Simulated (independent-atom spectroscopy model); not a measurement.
**Electron backscattering and penetration of La₃Si₂**

Material: La₃Si₂, density 5.565 g/cm³ (from a DFT-relaxed cell). Monte Carlo simulation with 6000 electron tracks, free-atom Dirac elastic cross sections and the Joy-Luo stopping power; no straggling, secondaries or channelling.

Beam tilt 60° from the normal.

| beam (keV) | backscatter coefficient | mean exit energy / beam energy | depth holding 99 % of tracks (nm) | median deposition depth (nm) | radius holding 90 % of exits (nm) |
| --- | --- | --- | --- | --- | --- |
| 3 | 0.54 | 0.76 | 84 | 20 | 50 |
| 5 | 0.55 | 0.78 | 180 | 44 | 110 |
| 50 | 0.59 | 0.82 | 7100 | 1900 | 3900 |

Run: 1.9 s of CPU time on 1 thread of Intel(R) Xeon(R) Processor @ 2.60GHz (shared host), peak memory 0.87 GiB.
